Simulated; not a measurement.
Theory: DFT PBE, scalar-relativistic, plane waves, PAW. All cells share a 420 eV cutoff and Γ-centred k meshes spaced at most about 0.3 Å⁻¹ (about 0.25 or finer for metals, 2π included). No spin polarisation in the final relaxations.

Each of these unrelaxed guesses is relaxed in cell and atoms within its symmetry. A guess keeps its type if space group and coordination stay and the shape of the cell changes little (axis ratios within about 15 %, angles within 6°); the volume may change.

1. TlPO2

Space group P-4m2 (No. 115). a = 3.434 Å, b = 3.434 Å, c = 4.836 Å, α = 90.00°, β = 90.00°, γ = 90.00°
```tsv
atom	site	symmetry	x	y	z
Tl	1c	-4m2	0.5000	0.5000	0.5000
P	1a	-4m2	0.0000	0.0000	0.0000
O	2g	2mm.	0.5000	0.0000	0.7383
```

2. ZrSeBr2

Space group P4/mmm (No. 123). a = 5.517 Å, b = 5.517 Å, c = 5.517 Å, α = 90.00°, β = 90.00°, γ = 90.00°
| atom | site | symmetry | x | y | z |
| --- | --- | --- | --- | --- | --- |
| Zr | 1a | 4/mmm | 0.0000 | 0.0000 | 0.0000 |
| Se | 1b | 4/mmm | 0.0000 | 0.0000 | 0.5000 |
| Br | 2f | mmm. | 0.5000 | 0.0000 | 0.0000 |

3. BaPdF3

Space group P6_3mc (No. 186). a = 5.489 Å, b = 5.489 Å, c = 5.344 Å, α = 90.00°, β = 90.00°, γ = 120.00°
| atom | site | symmetry | x | y | z |
| --- | --- | --- | --- | --- | --- |
| Ba | 2a | 3m. | 0.0000 | 0.0000 | 0.1667 |
| Pd | 2b | 3m. | 0.3333 | 0.6667 | 0.7500 |
| F | 6c | .m. | 0.9494 | 0.4747 | 0.4524 |

4. BaLiF3

Space group P4/mmm (No. 123). a = 3.869 Å, b = 3.869 Å, c = 4.968 Å, α = 90.00°, β = 90.00°, γ = 90.00°
```csv
atom,site,symmetry,x,y,z
Ba,1a,4/mmm,0.0000,0.0000,0.0000
Li,1d,4/mmm,0.5000,0.5000,0.5000
F,2g,4mm,0.0000,0.0000,0.6152
F,1c,4/mmm,0.5000,0.5000,0.0000
```

5. Rb3S

Space group I4/mmm (No. 139). a = 5.744 Å, b = 5.744 Å, c = 11.533 Å, α = 90.00°, β = 90.00°, γ = 90.00°
```json
{"atom": "Rb", "site": "4d", "symmetry": "-4m2", "x": "0.0000", "y": "0.5000", "z": "0.2500"}
{"atom": "Rb", "site": "2b", "symmetry": "4/mmm", "x": "0.5000", "y": "0.5000", "z": "0.0000"}
{"atom": "S", "site": "2a", "symmetry": "4/mmm", "x": "0.0000", "y": "0.0000", "z": "0.0000"}
```

Q: Which keep their type?

A: Guesses 2 and 5 keep their type.

| guess | kept | start group | end group | V start (Å³/atom) | V end | b/a and c/a, end over start | nearest neighbours start | nearest neighbours end |
| --- | --- | --- | --- | --- | --- | --- | --- | --- |
| 1 | no | P-4m2 | P-4m2 | 14.3 | 18.2 | 1.00, 1.58 | O 4, P 4, Tl 4 | O 2, P 4, Tl 8 |
| 2 | yes | P4/mmm | P4/mmm | 42.0 | 37.6 | 1.00, 0.94 | Br 2, Se 2, Zr 6 | Br 2, Se 2, Zr 6 |
| 3 | no | P6_3mc | P6_3/mmc | 13.9 | 17.7 | - | Ba 8, F 1, Pd 3 | Ba 6, F 8, Pd 6 |
| 4 | no | P4/mmm | P4/mmm | 14.9 | 20.6 | 1.00, 1.60 | Ba 2, F 1/6, Li 10 | Ba 6, F 2/4, Li 8 |
| 5 | yes | I4/mmm | I4/mmm | 47.6 | 42.2 | 1.00, 1.03 | Rb 12, S 12 | Rb 12, S 12 |

Neighbours count within 15 % of an atom's shortest distance; end groups are read at 0.02 Å (0.05 Å in metals).

Weakly bound directions are ill-defined at this level, which has no dispersion term (TlPO2 P-4m2, BaLiF3 P4/mmm). Spin–orbit coupling, which can matter for Tl, is left out. In Rb3S I4/mmm an odd number of electrons in the primitive cell allows no gap without spin; a larger cell or a magnetic state could open one. Cells relaxed within their symmetry can be saddle points; a later kick test found a lower structure for BaLiF3 P4/mmm.

In counts of neighbours, a slash parts the counts of unlike sites.

Timing: 5 of the runs behind this (PBE cell relaxation; inputs of 4 to 10 atoms) needed 18 s to 5.5 min of wall time each (median 83 s), on one thread of Arm Neoverse V1 or Arm Neoverse V2. Launch command of the longest: `dft run input.yaml --threads 1 --pin off --max-ram 2048MiB --backend cpu --events-out ev --progress --plain --runs-dir out`. The hosts were shared, so the times are rough. The program was a development build.
